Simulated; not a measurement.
This run works on a generated trial structure, not on a known crystal.

Input and command of a plane-wave DFT calculation:

```yaml
crystal:
  lattice:
    - [3.5122095178, 0.0, 0.0]
    - [-1.7561047589, 3.0416626658, 0.0]
    - [0.0, 0.0, 9.0564735652]
  atoms:
    - { symbol: Be, position: [0.3333333333, 0.6666666667, 0.6684857931] }
    - { symbol: Be, position: [0.0, 0.0, 0.6076612601] }
    - { symbol: Ag, position: [0.3333333333, 0.6666666667, 0.138157327] }
    - { symbol: B, position: [0.6666666667, 0.3333333333, 0.6410866185] }
    - { symbol: Br, position: [0.0, 0.0, 0.9240506223] }
    - { symbol: Br, position: [0.0, 0.0, 0.3592999989] }
basis:
  ecutwfc: 420
kpoints:
  mp_grid: { grid: [12, 12, 4] }
hamiltonian:
  xc: pbe
  dispersion: d3bj
scf:
  occupations: { method: gaussian, width: 0.1 }
output:
  forces: true
  stress: true
  eigenvalues: true
relax:
  adjacent_minimum: "off"
  f_tol: 0.01
  max_steps: 80
  cell: { stress_tol: 0.05 }
```

```bash
dft run input.yaml --threads 1 --pin off --max-ram 2560MiB --backend cpu --events-out ev --progress --plain --runs-dir out
```

Processor: Intel(R) Xeon(R) Processor @ 2.50GHz (Skylake/Cascade Lake), 1 thread, on a host shared with other jobs.

Question: How long does it run, and how much memory does it take?

Answer: About 3.4 min, peak memory 0.47 GiB. It solves 26 bands at 69 k points (after reduction by symmetry) with about 1861 plane waves (on the last cell), in 45 SCF iterations over 7 ionic steps.
